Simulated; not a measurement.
One crystal and one scan (scan of one atom of the cell) at two levels, PBE-D3(BJ) (plane waves to 420 eV, PAW, scalar-relativistic) and r2SCAN+rVV10 (plane waves to 500 eV, PAW, scalar-relativistic), each from its own relaxed cell and on its own mesh. The cell shown is that of PBE-D3(BJ).

Starting cell, MoS₂ (3R-MoS2 type, space group R3m):

```xyz
3
Lattice="1.5766 0.9103 5.9979 -1.5766 0.9103 5.9979 0.0000 -1.8205 5.9979" Properties=species:S:1:pos:R:3 pbc="T T T"
Mo     0.0000     0.0000     0.0003
S      0.0000     0.0000    13.5588
S      0.0000     0.0000    10.4319
```

In this cell atom 1 (Mo, nearest neighbour S at 2.399 Å; its periodic images, the nearest 3.15 Å away in the same layer, move with it) is moved by s along Cartesian [111], unit vector (0.577, 0.577, 0.577); all other atoms and the cell stay fixed.

E stands for the smeared free energy. MoS2 is run without spin polarisation. MoS2 was relaxed with its symmetry unable to fall. The PAW data are the program's earlier set. This is one of several known forms of MoS2; the measured ambient cells at hand have space group No. 194. Percentages come from the unrounded values. Both scans cover s from -0.240 to 0.240 Å.

Results of PBE-D3(BJ):

* **Lattice constant a (Å)**: 3.153
* **Lattice constant c (Å)**: 17.99
* **Relaxed volume (Å³/atom)**: 17.22
* **Band gap of the relaxed cell, no spin-orbit coupling (eV)**: 0.77
* **Energy at s = 0.240 Å (meV/cell)**: 697
* **Force along the line at s = -0.240 Å (eV/Å)**: 5.581
* **Force constant k = d²E/ds² at s = 0 (finite differences) (eV/Å²)**: 23.71
* **Shape of the curve**: a single well with its minimum at or next to zero displacement

**Question.** What does r2SCAN+rVV10 give for the same quantities?

**Answer.** 
```json
[
 {"quantity": "Lattice constant a (Å)", "r2SCAN+rVV10": "3.175", "PBE-D3(BJ) − r2SCAN+rVV10": "-0.022 (-0.7 %)"},
 {"quantity": "Lattice constant c (Å)", "r2SCAN+rVV10": "18.59", "PBE-D3(BJ) − r2SCAN+rVV10": "-0.60 (-3.2 %)"},
 {"quantity": "Relaxed volume (Å³/atom)", "r2SCAN+rVV10": "18.03", "PBE-D3(BJ) − r2SCAN+rVV10": "-0.81 (-4.5 %)"},
 {"quantity": "Band gap of the relaxed cell, no spin-orbit coupling (eV)", "r2SCAN+rVV10": "1.02", "PBE-D3(BJ) − r2SCAN+rVV10": "-0.25 (-25 %)"},
 {"quantity": "Energy at s = 0.240 Å (meV/cell)", "r2SCAN+rVV10": "711", "PBE-D3(BJ) − r2SCAN+rVV10": "-14 (-1.9 %)"},
 {"quantity": "Force along the line at s = -0.240 Å (eV/Å)", "r2SCAN+rVV10": "5.715", "PBE-D3(BJ) − r2SCAN+rVV10": "-0.134 (-2.4 %)"},
 {"quantity": "Force constant k = d²E/ds² at s = 0 (finite differences) (eV/Å²)", "r2SCAN+rVV10": "24.26", "PBE-D3(BJ) − r2SCAN+rVV10": "-0.55 (-2.3 %)"}
]
```

PBE-D3(BJ) gives the lower value for: lattice constant a; lattice constant c; relaxed volume; band gap of the relaxed cell, no spin-orbit coupling; energy at s = 0.240 Å; force along the line at s = -0.240 Å; force constant k = d²E/ds² at s = 0. Both give the same shape of the curve: a single well with its minimum at or next to zero displacement.

(For displaced atoms, the force is minus the slope of the energy, and its curvature is a force constant, which sets phonon frequencies.)
